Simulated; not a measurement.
BeO (wurtzite, P6_3mc) under volume change, r²SCAN (plane waves, PAW), shape and atoms relaxed at each volume.

| V (Å³/atom) | E − E(relaxed) (meV/atom) | P (GPa) | gap on the k-mesh (eV) |
|---|---|---|---|
| 6.232 | 45.3 | 25.33 | 9.64 |
| 6.437 | 19.1 | 15.65 | 9.25 |
| 6.643 | 4.6 | 7.27 | 8.89 |
| 6.848 | 0.0 | 0.01 | 8.55 |
| 7.054 | 4.1 | -6.30 | 8.23 |
| 7.259 | 15.8 | -11.77 | 7.93 |
| 7.465 | 34.0 | -16.53 | 7.64 |

Question: What does a third-order Birch–Murnaghan fit give for V₀, B₀ and B′?

Answer: V₀ = 6.85 Å³/atom, B₀ = 225 GPa, B′ = 3.7.

Question: How does the gap respond to pressure near equilibrium?

Answer: dE_g/d ln V ≈ -11.0 eV, so dE_g/dP = −(dE_g/d ln V)/B₀ ≈ 49 meV/GPa (for the gap sampled on this mesh).

The r²SCAN relaxation kept the symmetry of its start; phonons on a q-mesh show no instability.

Potentials: the later of the program's two PAW sets.
